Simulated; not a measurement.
Input and command of a calculation (plane waves; scalar-relativistic PAW potentials unless the input names others):

```yaml
crystal:
  lattice:
    - [6.201708998, 0.0, 0.0]
    - [0.0, -6.201708998, 0.0]
    - [0.0, 0.0, -6.201708998]
  atoms:
    - { symbol: Ba, position: [0.0, 0.0, 0.0] }
    - { symbol: Ba, position: [0.5, 0.5, 0.0] }
    - { symbol: Ca, position: [0.5, 0.0, 0.5] }
    - { symbol: Ba, position: [0.0, 0.5, 0.5] }
    - { symbol: S, position: [0.5, 0.0, 0.0] }
    - { symbol: S, position: [0.0, 0.5, 0.0] }
    - { symbol: S, position: [0.0, 0.0, 0.5] }
    - { symbol: S, position: [0.5, 0.5, 0.5] }
basis:
  ecutwfc: 420
kpoints:
  mp_grid: { grid: [0, 6, 6] }
hamiltonian:
  xc: pbesol
scf:
  occupations: { method: gaussian, width: 0.02 }
  max_iter: 50
output:
  forces: true
  eigenvalues: true
  stress: true
```

```bash
dft run input.yaml --threads 1 --pin off --max-ram 2560MiB --backend cpu --events-out ev --progress --plain --runs-dir out
```

Problem. Will this input run?

Solution. The program refuses it, because of a mesh with a zero (kpoints.mp_grid.grid: [6, 6, 6] → [0, 6, 6]). With the sound run's settings it is accepted.

Abridged log:
```
Error: invalid value for `kpoints.mp_grid.grid`: each dimension must be in 1..=255
```